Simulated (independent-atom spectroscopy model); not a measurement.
Calculated: angle-resolved photoelectron peak ratio of a uniform film on a substrate, with effective attenuation lengths from TPP-2M inelastic mean free paths (nominal band gaps) corrected for elastic scattering by the single-scattering albedo, Dirac-Hartree-Slater cross sections, magic-angle geometry in the dipole approximation. Angles are from the surface normal. Film In (7.07 g/cm³) on GaN (6.15 g/cm³), photon energy 5414.7 eV, peaks In 2p3/2 (film) and Ga 2s (substrate).

Attenuation lengths: 3.00 nm for the film peak in the film, 6.68 nm for the substrate peak in the film and 5.36 nm in the substrate.

Task: The model is R = R∞·[1 − exp(−d/(L_f cos θ))]/exp(−d/(L_s cos θ)), with L_f and L_s the lengths of the film and substrate peaks in the film, and R∞ = 3.290 the ratio of the two bulk signals. How thick is the film?

```tsv
emission angle (°)	film/substrate ratio
0	0.794
10	0.806
20	0.844
30	0.916
40	1.03
45	1.12
50	1.23
55	1.38
```

Result: d = 0.73 nm. At normal emission 1 − exp(−d/L_f) = 0.216 and exp(−d/L_s) = 0.896, which gives R ≈ 0.794.
